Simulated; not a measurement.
According to the unnamed program at the PBE level (PAW), Co₂Li₃Nb₃O₁₂ in the triclinic phase (P1; Pearson symbol aP20) relaxes to a = 5.113 Å, b = 5.464 Å, c = 8.798 Å, α = 105.4°, β = 91.3°, γ = 117.5°. Co on 1a has 6 nearest neighbours from 1.91 Å (octahedral). Against the elements it lies at -2080 meV/atom, with no fitted shifts.

The Kohn–Sham gap is 0.43 eV (indirect). The magnetic state found is ferromagnetic. The net moment is 0.10 μB per atom.

The start of the workflow was typed in or built on a structure type; neither database checked (COD, Materials Project) lists it. Whether it is the stable phase at ambient conditions was not checked. The cell was relaxed with PBE; whether a distortion lowers the energy is not shown. The final state is ferromagnetic, chosen from 2 collinear starts compared on coarse meshes (ties went to the first, and starts can fall back to one state), not a proven ground state. No Hubbard U is applied. The references are the lowest solids computed at this level, not always the standard phases (solids in place of the gases). Scalar-relativistic: spin–orbit coupling is off unless named, which matters more the heavier the elements.

Potentials: the later of the program's two PAW sets.
